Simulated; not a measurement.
A starting guess for MoSe2:

```yaml
crystal:
  lattice:
    - [0.00000, 3.14251, 3.14251]
    - [3.14251, 0.00000, 3.14251]
    - [3.14251, 3.14251, 0.00000]
  atoms:
    - { symbol: Mo, position: [0.00000, 0.00000, 0.00000] }
    - { symbol: Se, position: [0.25000, 0.25000, 0.25000] }
    - { symbol: Se, position: [0.75000, 0.75000, 0.75000] }
```

Q: What pressure does DFT-PBEsol with PAW potentials find here?

A: -9.3 GPa.

Q: Cell and atoms are relaxed under the start's symmetry. What changes?

A: The volume shrinks by 8.3 % and the energy changes by -55 meV/atom; space group Fm-3m. Structure at the end of this first relaxation, on a coarse k-mesh:
```yaml
crystal:
  lattice:
    - [0.00000, 3.05271, 3.05271]
    - [3.05271, 0.00000, 3.05271]
    - [3.05271, 3.05271, 0.00000]
  atoms:
    - { symbol: Mo, position: [0.00000, 0.00000, 0.00000] }
    - { symbol: Se, position: [0.25000, 0.25000, 0.25000] }
    - { symbol: Se, position: [0.75000, 0.75000, 0.75000] }
```

The cell is a constructed one: a structure type filled with these elements; neither database checked (COD, Materials Project) lists it. It is not the phase usual at ambient conditions (space group No. 194). Symmetry was held in the PBEsol relaxation; of distortions, only those at the zone centre were tested. No spin polarisation was allowed.

Potentials: the earlier of the program's two PAW sets. The files were generated under PBE; for other functionals the program regenerates the frozen cores, and for LDA and PBEsol the local potential too.
